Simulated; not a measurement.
In LDA in a plane-wave PAW code, ZnGeN$_{2}$ in the orthorhombic phase (Pna2_1; N on 4a, Zn on 4a, Ge on 4a, N on 4a) relaxes to a = 5.395 Å, b = 6.340 Å, c = 5.139 Å. N on 4a has 4 nearest neighbours from 1.84 Å (tetrahedral); Zn has 4 nearest neighbours from 1.99 Å (tetrahedral); Ge has 4 nearest neighbours from 1.84 Å (tetrahedral); N on 4a has 4 nearest neighbours from 1.85 Å (tetrahedral). Its formation energy from the elements is -43 kJ/mol of atoms, with no fitted shifts.

The Kohn–Sham gap is 2.06 eV (direct). The valence maximum lies at Γ and the conduction minimum at Γ. Electrons at the band edge weigh 0.19, 0.21, 0.21 mₑ (principal values). The hole mass is 0.20, 2.4, 2.8 mₑ (principal values).

The bulk modulus is 1950 kbar. Without the LO–TO term the highest mode at Γ lies at 23.37 THz.

The LDA relaxation kept the symmetry of its start. The references are the lowest solids computed at this level, not always the standard phases (solids in place of the gases). Spin–orbit coupling is left out wherever it is not named.

Potentials: the later of the program's two PAW sets.
